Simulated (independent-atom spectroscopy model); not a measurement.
## Data sheet for TbBe₁₃ from an independent-atom model

Density 3.441 g/cm³ (from a DFT-relaxed cell); formula mass 276 g/mol; mass fractions Tb 57.6 %, Be 42.4 %.

**Photon attenuation.** Calculated by the mixture rule from the Elam, Ravel and Sieber tables (narrow beam).

| hν (keV) | μ/ρ (cm²/g) | half-value layer (mm) | photo (%) | coherent (%) | incoherent (%) |
| --- | --- | --- | --- | --- | --- |
| 17.48 | 37.76 | 0.0533 | 96.7 | 3.1 | 0.3 |
| 19.1 | 29.91 | 0.0673 | 96.2 | 3.5 | 0.4 |
| 30 | 9.073 | 0.222 | 92.3 | 6.4 | 1.3 |
| 100 | 1.929 | 1.04 | 89.5 | 4.4 | 6.0 |
| 122.1 | 1.169 | 1.72 | 85.2 | 5.1 | 9.6 |
| 140.5 | 0.8318 | 2.42 | 81.2 | 5.6 | 13.1 |
| 300 | 0.1839 | 11.0 | 45.6 | 6.3 | 48.0 |
| 435 | 0.1148 | 17.5 | 27.8 | 5.0 | 67.2 |
| 614 | 0.08384 | 24.0 | 16.4 | 3.5 | 80.0 |
| 661.7 | 0.07911 | 25.5 | 14.7 | 3.2 | 82.1 |

**Electron mean free paths.** Computed with TPP-2M (inelastic) and free-atom Dirac partial waves (elastic, transport); the effective attenuation length for overlayers is L = λ(1 − 0.738 ω) with albedo ω = λ/(λ + λ_tr). The TPP-2M gap parameter is set to 0, which shortens the paths if the solid is an insulator. Both formulas are extrapolated above 2 keV.

TPP-2M valence count per formula unit: 35; free-electron plasmon energy 19.0 eV.

| energy (eV) | inelastic λ (nm) | elastic (nm) | transport (nm) | albedo | attenuation length (nm) |
| --- | --- | --- | --- | --- | --- |
| 200 | 0.717 | 0.438 | 2.70 | 0.210 | 0.606 |
| 300 | 0.918 | 0.596 | 4.09 | 0.183 | 0.794 |
| 500 | 1.30 | 0.888 | 6.79 | 0.161 | 1.15 |
| 1200 | 2.51 | 1.77 | 18.2 | 0.121 | 2.28 |
| 1400 | 2.83 | 2.00 | 21.9 | 0.114 | 2.59 |
| 1940 | 3.67 | 2.59 | 33.1 | 0.100 | 3.40 |
| 3000 | 5.24 | 3.63 | 59.4 | 0.081 | 4.92 |
| 5740 | 8.99 | 5.95 | 149 | 0.057 | 8.61 |

**Photoelectron survey.** Simulated survey. Each area is atoms × Dirac-Hartree-Slater cross section × dipole angular factor (unpolarised light) × TPP-2M mean free path, with flat transmission and tabulated elemental binding energies, so there are no chemical shifts. The TPP-2M gap parameter is set to 0, which shortens the paths if the solid is an insulator. Listed are full shells bound by more than 14 eV, with kinetic energy above 150 eV and area above 1 % of the strongest (a doublet is listed only if both partners pass the cuts on binding and kinetic energy, and then whole if its stronger partner passes 1 %); Auger lines and the 2s levels of N, O and F are left out, and shallow levels are bands in real solids.

Conditions: photon energy 1486.7 eV, 54.7° between source and analyser.

```csv
binding energy (eV),assignment,relative intensity
22.6,Tb 5p3/2,3.9
28.7,Tb 5p1/2,1.9
45.6,Tb 5s,2.0
111.5,Be 1s,17.5
150.5,Tb 4d,73.8
284.1,Tb 4p3/2,25.2
322.4,Tb 4p1/2,11.4
396.0,Tb 4s,9.1
1241.1,Tb 3d5/2,100.0
1276.9,Tb 3d3/2,63.1
```
